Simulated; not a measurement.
Be$_{12}$W:
Space group I4/mmm (No. 139); a = 7.1716 Å, b = 7.1716 Å, c = 4.1816 Å, α = 90.00°, β = 90.00°, γ = 90.00°

| atom | site | symmetry | x | y | z |
|---|---|---|---|---|---|
| Be | 8i | m2m. | 0.0000 | 0.3506 | 0.0000 |
| Be | 8f | ..2/m | 0.2500 | 0.2500 | 0.2500 |
| Be | 8j | m2m. | 0.0000 | 0.2106 | 0.5000 |
| W | 2a | 4/mmm | 0.0000 | 0.0000 | 0.0000 |
(The calculation used a cell of 13 atoms; values per cell refer to that cell.)

Relaxed with PBEsol.

Q: Which orbitals make up the states near the Fermi level in plane-wave PAW PBEsol?

A: Within 0.5 eV of the Fermi level: W 5d 41 %, Be 2s 16 %, outside the projected shells 42 %. Projections are on Löwdin-orthogonalised atomic valence shells; empty p or d shells of many metals are not among them.

Q: Tabulate the density of states.

A: States/eV per cell of 13 atoms, in 0.25 eV bins, energy from the Fermi level.

```csv
E (eV),total,Be 2s,W 5d,W 6s
-7.85,2.25,1.92,0.13,0.10
-7.60,2.41,2.02,0.18,0.11
-7.35,2.35,1.90,0.20,0.13
-7.10,2.21,1.74,0.18,0.17
-6.85,2.62,1.97,0.22,0.26
-6.60,2.31,1.70,0.21,0.23
-6.35,2.42,1.82,0.22,0.19
-6.10,2.97,2.22,0.29,0.18
-5.85,2.73,1.94,0.28,0.22
-5.60,2.73,1.88,0.30,0.20
-5.35,2.74,1.85,0.33,0.17
-5.10,3.40,2.28,0.45,0.15
-4.85,3.54,2.20,0.58,0.14
-4.60,3.70,2.14,0.64,0.13
-4.35,4.07,2.16,0.81,0.15
-4.10,4.10,1.96,0.88,0.14
-3.85,4.05,1.69,0.97,0.11
-3.60,4.68,1.67,1.37,0.10
-3.35,5.46,1.62,1.66,0.10
-3.10,5.91,1.34,1.89,0.12
-2.85,5.87,1.12,1.92,0.10
-2.60,4.56,0.84,1.37,0.04
-2.35,5.56,0.77,1.67,0.05
-2.10,4.21,0.48,1.28,0.08
-1.85,2.06,0.25,0.65,0.03
-1.60,1.61,0.26,0.56,0.02
-1.35,1.87,0.35,0.67,0.02
-1.10,3.25,0.54,1.07,0.07
-0.85,4.43,0.53,1.84,0.13
-0.60,2.13,0.27,0.84,0.02
-0.35,1.45,0.21,0.46,0.01
-0.10,1.19,0.22,0.40,0.01
0.15,2.34,0.37,1.08,0.04
0.40,3.00,0.46,1.29,0.08
0.65,2.71,0.37,0.97,0.06
0.90,3.31,0.53,1.21,0.04
1.15,2.13,0.29,0.60,0.02
1.40,1.47,0.16,0.32,0.01
1.65,1.57,0.23,0.28,0.05
1.90,2.49,0.44,0.37,0.09
2.15,2.63,0.59,0.36,0.08
2.40,2.22,0.54,0.31,0.09
2.65,3.12,0.75,0.49,0.10
2.90,4.09,1.09,0.68,0.07
3.15,2.68,0.66,0.33,0.05
3.40,3.98,0.93,0.44,0.06
3.65,3.98,0.93,0.36,0.06
3.90,2.99,0.95,0.23,0.02
4.15,3.31,1.12,0.25,0.03
4.40,4.19,1.19,0.42,0.03
4.65,3.84,1.11,0.35,0.04
```

The first step of the workflow began from a Materials Project structure, measured or hypothetical; the Crystallography Open Database copy checked does not list it. Its standing as an ambient phase is unchecked. Symmetry was held in the PBEsol relaxation; of distortions, only those at the zone centre were tested. No spin polarisation was allowed. Axis ratios of metals converge slowly with the k-mesh, so a and c are less sure than the volume. Spin–orbit coupling is left out wherever it is not named.

Potentials: the later of the program's two PAW sets.
